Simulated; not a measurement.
**Is this BiSe4 stable against decomposition?**

Computed with DFT PBE, scalar-relativistic, plane waves, PAW. All cells share a 420 eV cutoff and Γ-centred k meshes spaced at most about 0.3 Å⁻¹ (about 0.25 or finer for metals, 2π included). No spin polarisation.

Formation energies are uncorrected and refer to the elements' standard structures at the same level.

Temperature and zero-point effects are left out. Weakly bound directions are ill-defined at this level, which has no dispersion term (Bi2Se3 R-3m). Spin–orbit coupling, which can matter for Bi, is left out. The reference form of Se is held partly by dispersion forces, which this level lacks.

The competitors are the elements and 7 reference phases of this chemical system (from databases or known types: Bi2Se, Bi2Se3, Bi3Se4, Bi4Se3, Bi8Se9, BiSe, BiSe2), relaxed at the same level; other known phases may be missing.

The candidate was reached from: random cell.

```yaml
crystal:
  lattice:
    - [0.00000, 5.22474, 5.22474]
    - [5.22474, 0.00000, 5.22474]
    - [5.22474, 5.22474, 0.00000]
  atoms:
    - { symbol: Bi, position: [0.00000, 0.00000, 0.00000] }
    - { symbol: Bi, position: [0.25000, 0.25000, 0.25000] }
    - { symbol: Se, position: [0.84752, 0.84752, 0.84752] }
    - { symbol: Se, position: [0.84752, 0.84752, 0.45744] }
    - { symbol: Se, position: [0.84752, 0.45744, 0.84752] }
    - { symbol: Se, position: [0.45744, 0.84752, 0.84752] }
    - { symbol: Se, position: [0.40248, 0.40248, 0.79256] }
    - { symbol: Se, position: [0.40248, 0.40248, 0.40248] }
    - { symbol: Se, position: [0.40248, 0.79256, 0.40248] }
    - { symbol: Se, position: [0.79256, 0.40248, 0.40248] }
```

Problem. Where does it stand against these competitors?

Solution. Not stable. Its formation energy is 0.473 eV/atom. The lowest competing mixture at this composition is this:

| phase | space group | source | share of atoms | ΔE_f (eV/atom) |
| --- | --- | --- | --- | --- |
| Se | - | element | 0.5000 | 0.000 |
| Bi2Se3 | R-3m (No. 166) | Materials Project | 0.5000 | -0.392 |

The mixture lies at -0.196 eV/atom, and the candidate lies 0.67 eV/atom above it. The candidate matches no cell in the subsets of the Crystallography Open Database and the Materials Project at hand. The margin is far too high for a likely synthesis.
